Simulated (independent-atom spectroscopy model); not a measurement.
**Data sheet for NdNiC₂ from an independent-atom model**

Density 7.135 g/cm³ (from a DFT-relaxed cell); formula mass 227 g/mol; mass fractions Nd 63.6 %, Ni 25.9 %, C 10.6 %.

**Electron-excited X-ray lines.** Line intensities are computed for a thin foil, without absorption or detector efficiency. Only a fixed set of main lines is modelled (Kα, Kβ; from Sc Lℓ, Lη, Lα, Lβ1-4,6,15, Lγ1-3; from Gd Mα and Mβ, which are rough), and Siegbahn partners within 80 eV are merged at their weighted mean. Lines under 0.5 % are left out.

Conditions: 300 keV beam, spectrum up to 20 keV.

```
energy (keV)  assignment  relative intensity
       0.277     C Kα1,2                74.8
       0.743       Ni Lℓ                 6.6
       0.760       Ni Lη                 1.7
       0.851    Ni Lα1,2                88.3
       0.868      Ni Lβ1                24.3
       0.940    Ni Lβ3,4                 4.7
       4.633       Nd Lℓ                 3.9
       5.146       Nd Lη                 1.2
       5.228    Nd Lα1,2                96.8
       5.722      Nd Lβ1                42.6
       5.723      Nd Lβ4                 6.4
       5.829      Nd Lβ3                 9.6
       5.893      Nd Lβ6                0.89
       6.090   Nd Lβ2,15                15.9
       6.604      Nd Lγ1                 7.2
       6.894    Nd Lγ2,3                 3.8
       7.472    Ni Kα1,2               100.0
       8.265    Ni Kβ1,3                13.6
```

**Photoelectron survey.** Peak areas are calculated for a homogeneous solid (computed cross sections, dipole angular factors, TPP-2M paths, tabulated binding energies of the elements, no chemical shifts). The TPP-2M gap parameter is set to 0, which shortens the paths if the solid is an insulator. Listed are full shells bound by more than 14 eV, with kinetic energy above 150 eV and area above 1 % of the strongest (a doublet is listed only if both partners pass the cuts on binding and kinetic energy, and then whole if its stronger partner passes 1 %); Auger lines and the 2s levels of N, O and F are left out, and shallow levels are bands in real solids.

Conditions: photon energy 1486.7 eV, 54.7° between source and analyser.

```
binding energy (eV)  assignment  relative intensity
               21.1       Nd 5p                 4.4
               37.5       Nd 5s                 1.5
               66.2    Ni 3p3/2                 8.7
               68.0    Ni 3p1/2                 4.5
              110.8       Ni 3s                 5.2
              120.5       Nd 4d                47.0
              224.6    Nd 4p3/2                18.2
              243.3    Nd 4p1/2                 8.6
              284.2        C 1s                10.5
              319.2       Nd 4s                 7.0
              852.7    Ni 2p3/2                47.0
              870.0    Ni 2p1/2                23.8
              980.4    Nd 3d5/2               100.0
             1003.3    Nd 3d3/2                67.1
             1008.6       Ni 2s                14.3
```

**Photon attenuation.** Mixture-rule values, computed from tabulated elemental coefficients (Elam et al. 2002): photoabsorption, coherent and incoherent scattering.

```tsv
hν (keV)	μ/ρ (cm²/g)	half-value layer (mm)	photo (%)	coherent (%)	incoherent (%)
5	243.0	0.00400	98.2	1.8	0.0
8.048	269.3	0.00361	98.9	1.1	0.0
20.8	28.58	0.0340	95.9	3.8	0.4
30	10.63	0.0914	92.8	6.2	1.1
59.54	7.112	0.137	95.1	3.2	1.7
75.1	3.875	0.251	92.9	4.0	3.1
100	1.839	0.528	88.4	5.2	6.4
170	0.5096	1.91	71.7	7.2	21.1
356	0.1430	6.79	33.2	6.4	60.3
511	0.09865	9.85	19.1	4.6	76.3
```
